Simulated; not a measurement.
Relaxed-ion elastic tensor of B2O3 in space group P3_121 (No. 152; B on 6c, O on 6c, O on 3a) in GPa (Voigt order), plane-wave PAW PBEsol; density 2.53 g/cm³, 9.14 Å³ per atom.

```json
[
 {"": "1", "1": "159", "2": "41.5", "3": "5.1", "4": "-10.4", "5": "0.0", "6": "0.0"},
 {"": "2", "1": "41.5", "2": "159", "3": "5.1", "4": "10.4", "5": "0.0", "6": "0.0"},
 {"": "3", "1": "5.1", "2": "5.1", "3": "49.6", "4": "0.0", "5": "0.0", "6": "0.0"},
 {"": "4", "1": "-10.4", "2": "10.4", "3": "0.0", "4": "41.3", "5": "0.0", "6": "0.0"},
 {"": "5", "1": "0.0", "2": "0.0", "3": "0.0", "4": "0.0", "5": "41.3", "6": "-10.4"},
 {"": "6", "1": "0.0", "2": "0.0", "3": "0.0", "4": "0.0", "5": "-10.4", "6": "58.7"}
]
```

### Question
Is the crystal mechanically stable?

### Answer
Yes: the smallest eigenvalue of C is 36.5 GPa.

### Question
Work out the Voigt, Reuss and Hill averages.

### Answer
K_V = 52.3, K_R = 35.4, K_H = 43.9; G_V = 49.3, G_R = 42.3, G_H = 45.8 GPa.

### Question
Give Young's modulus, Poisson's ratio, Pugh's ratio and the universal anisotropy index.

### Answer
E = 9KG/(3K + G) = 102 GPa; ν = 0.11; K/G = 0.96 (brittle by the Pugh limit of 1.75); A_U = 5G_V/G_R + K_V/K_R − 6 = 1.30.

### Question
Estimate the sound speeds and the Debye temperature.

### Answer
v_l = √((K + 4G/3)/ρ) = 6440 m/s, v_t = √(G/ρ) = 4260 m/s, mean 4660 m/s; Θ = (h/k)(3n/4πV)^(1/3) v_m = 663 K.

### Question
Solve the Christoffel equation for the three sound speeds along x, y, z.

### Answer
Eigenvalues of C_ijkl n_j n_l equal ρv² (piezoelectric stiffening left out). In km/s, slowest first: x 3.80, 5.01, 7.93; y 4.00, 4.82, 7.95; z 4.04, 4.04, 4.43.

### Question
How much does each axis shrink under pressure?

### Answer
Linear compressibilities β_i = Σ_j S_ij (j = 1 to 3): x 4.5, y 4.5, z 19 per TPa.

The workflow started from a Materials Project entry (that database holds measured and hypothetical structures alike); the Crystallography Open Database files this formula in space group No. 152, but the cells were not matched. Its standing as an ambient phase is unchecked. The PBEsol relaxation kept the symmetry of its start; its stability against distortions is not shown here.

Potentials: the later of the program's two PAW sets.
